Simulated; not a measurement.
Consider the following.

ScSiO:
Space group P4/nmm, origin choice 1 (No. 129); a = b = 3.232 Å, c = 7.449 Å, α = β = γ = 90.00°

| atom | site | symmetry | x | y | z |
|---|---|---|---|---|---|
| Sc | 2c | 4mm | 0.5000 | 0.0000 | 0.3337 |
| Si | 2a | -4m2 | 0.0000 | 0.0000 | 0.0000 |
| O | 2c | 4mm | 0.0000 | 0.5000 | 0.3881 |

This is the PBEsol-relaxed structure.

Q: All from PBEsol (plane waves, PAW), unless another level is named. Give the bulk modulus (Birch–Murnaghan fit).

A: 135 GPa.

Q: Predict the highest zone-centre frequency.

A: 550 cm⁻¹.

The start of the workflow was typed in or built on a structure type; neither database checked (COD, Materials Project) lists it. Its standing as an ambient phase is unchecked. Symmetry was held in the PBEsol relaxation; phonons show weakly imaginary modes. No spin polarisation was allowed. As this level gives no gap, phonon frequencies hold no LO–TO term and depend on the k-mesh and smearing (Fermi–Dirac, 0.1 eV here).

Potentials: the earlier of the program's two PAW sets. The files were generated under PBE; for other functionals the program regenerates the frozen cores, and for LDA and PBEsol the local potential too.
